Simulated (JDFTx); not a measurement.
System: Co(100) (Fm-3m bulk; lattice of mp-102, not re-optimised at this level), (1×1) cell of 5 atoms in 5 planes, area 6.17 Å² a face, 6.9 Å between the outermost planes in a cell 26.0 Å high; k mesh 10×10×1, Fermi width 0.004 Ha, spin-polarised from a ferromagnetic start. This isn't the element's usual form at ambient conditions.

Adsorbate: N on both faces at 1.00 monolayer, started bridge and relaxed in vacuum, keeping the symmetry of the start.

Level of theory: PBE, GBRV ultrasoft potentials, plane waves to 20/100 Ha; code: a modified build of JDFTx. The adsorption energy per N is [E(slab + 2 N) − E(slab)]/2 − (½ E(N2)), with the gas molecules relaxed at the same level and slab energies taken as (E + F)/2, the usual estimate of zero smearing. Energies are static: no zero-point or thermal terms. Both faces are alike, and the cell allows no reconstruction beyond its size.

Task: Predict the adsorption energy and the geometry, and the change of the work function.

Result: 0.45 eV. N sits 0.62 Å above the highest substrate atom, bound to 4 Co at 1.86 Å. The work function goes from 4.64 to 6.08 eV.
